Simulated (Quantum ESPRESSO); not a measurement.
## Quadrupole interaction in Al2BrClO2 (changed cell)

```
Al2BrClO2
1.0
    3.24005     0.00000     0.00000
    0.00000     3.65968     0.00000
    0.00000     0.00000     8.99158
Al Br Cl O
2 1 1 2
Direct
  0.50000   0.00000   0.91113
  0.00000   0.50000   0.09504
  0.00000   0.00000   0.70510
  0.50000   0.50000   0.28191
  0.50000   0.50000   0.96249
  0.00000   0.00000   0.04433
```
The cell was made here from a computed Materials Project entry: one of 2 Cl replaced by Br, cell and atoms relaxed (PBE without dispersion, pw.x of a modified build of Quantum ESPRESSO, symmetry kept). The parent is AlClO in Pmmn; whether this form has been observed was not checked. The swapped cell is a model, not a known phase. Stability against distortions was not tested. The layers lie 3.8 Å apart; this gap hangs on dispersion, and neither it nor the stacking was checked against the measured crystal.

Computed: field gradients by a PBE PAW density (pw.x of Quantum ESPRESSO, JTH datasets) with the all-electron reconstruction of Petrilli and co-workers, 25 Ha, k-mesh 7×6×3 through Γ.

| site | site symmetry | Vzz (a.u.) | η_Q | ∣C_Q∣ (MHz) |
|---|---|---|---|---|
| Al1 (atom 1) | mm2 | -0.183 | 0.24 | 6.29 (²⁷Al) |
| Al2 (atom 2) | mm2 | -0.198 | 0.47 | 6.81 (²⁷Al) |
| Br (atom 3) | mm2 | -2.289 | 0.31 | 168 (⁷⁹Br) |
| Cl (atom 4) | mm2 | -1.063 | 0.41 | 20.4 (³⁵Cl) |
| O1 (atom 5) | mm2 | -0.235 | 0.72 | 1.41 (¹⁷O) |
| O2 (atom 6) | mm2 | -0.198 | 0.97 | 1.19 (¹⁷O) |

Quadrupole moments taken as inputs (sizes, barn, from the tables of PySCF and pymatgen): ²⁷Al 0.1466, ⁷⁹Br 0.313, ³⁵Cl 0.0817, ¹⁷O 0.0256.

Principal values are ordered |Vxx| ≤ |Vyy| ≤ |Vzz|, η = (Vxx − Vyy)/Vzz, and C_Q = eQVzz/h is given by its size. Cores are frozen. Against all-electron runs on small test molecules, this scheme's |Vzz| missed by −7 % on Al, −5 % on Br, −3 to −9 % on Cl, −2 to +6 % on O. Where η passes 0.9 the sign of Vzz means little.
